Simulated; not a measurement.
La$_{2}$SeO$_{2}$ (space group P-3m1)

```yaml
crystal:
  lattice:
    - [4.09304, 0.00000, 0.00000]
    - [-2.04652, 3.54468, 0.00000]
    - [0.00000, 0.00000, 7.17145]
  atoms:
    - { symbol: La, position: [0.66667, 0.33333, 0.71153] }
    - { symbol: La, position: [0.33333, 0.66667, 0.28847] }
    - { symbol: Se, position: [0.00000, 0.00000, 0.00000] }
    - { symbol: O, position: [0.66667, 0.33333, 0.37636] }
    - { symbol: O, position: [0.33333, 0.66667, 0.62364] }
```

The relaxed cell is deformed in two ways at once: its volume V is scaled, and at that volume it is stretched along z (the c axis of the conventional cell) so that c/a changes. Fractional atomic positions are held.

Calculation: r2SCAN (plane waves to 500 eV, PAW, scalar-relativistic). k mesh 9×9×5 (Γ-centred), Fermi-Dirac smearing 0.05 eV. Energies are smeared free energies. As the atoms are clamped, bonds stretch with the cell, which overstates energies and stresses. La2SeO2 is run without spin polarisation. La2SeO2 was relaxed with its symmetry unable to fall. The zero of ΔE is the relaxed starting cell.

### Question
Estimate the ΔE (eV/atom) for all points of the grid V/V₀ = 0.920, 0.960, 1.000, 1.040, 1.080 by (c/a)/(c/a)₀ = 0.920, 0.960, 1.000, 1.040, 1.080.

### Answer
ΔE (eV/atom), with V/V₀ across and (c/a)/(c/a)₀ down:

| (c/a)/(c/a)₀ \ V/V₀ | 0.920 | 0.960 | 1.000 | 1.040 | 1.080 |
|---|---|---|---|---|---|
| 0.920 | 0.0909 | 0.0457 | 0.0284 | 0.0337 | 0.0574 |
| 0.960 | 0.0617 | 0.0206 | 0.0069 | 0.0155 | 0.0422 |
| 1.000 | 0.0508 | 0.0118 | 0.0000 | 0.0103 | 0.0384 |
| 1.040 | 0.0567 | 0.0181 | 0.0066 | 0.0172 | 0.0455 |
| 1.080 | 0.0781 | 0.0385 | 0.0260 | 0.0355 | 0.0629 |

(A scan under strain: stresses follow from slopes of the energy per volume, elastic moduli from its curvatures.)
